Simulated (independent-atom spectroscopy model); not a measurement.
Te₂Mo₃WSe₂S₄: ion backscattering

Material: Te₂Mo₃WSe₂S₄, density 4.484 g/cm³ (from a DFT-relaxed cell). Calculated for a thin film: kinematic factor at the mean atomic weight, Rutherford cross section in the laboratory frame with L'Ecuyer screening, area = atoms × cross section. Energy loss, isotope splitting and nuclear resonances are left out, resolution is ideal, and atoms about as light as the ion give no peak.

Conditions: 0.3 MeV ¹H ions, scattering angle 170°.

```
energy (keV)  assignment  relative intensity  kinematic factor  cross section (b/sr)
       264.8           S                19.4            0.8827                  3.71
       285.2          Se                43.3            0.9506                  16.6
       287.8          Mo                98.6            0.9592                  25.2
       290.7          Te               100.0            0.9691                  38.3
       293.5           W                99.3            0.9785                  76.0
```
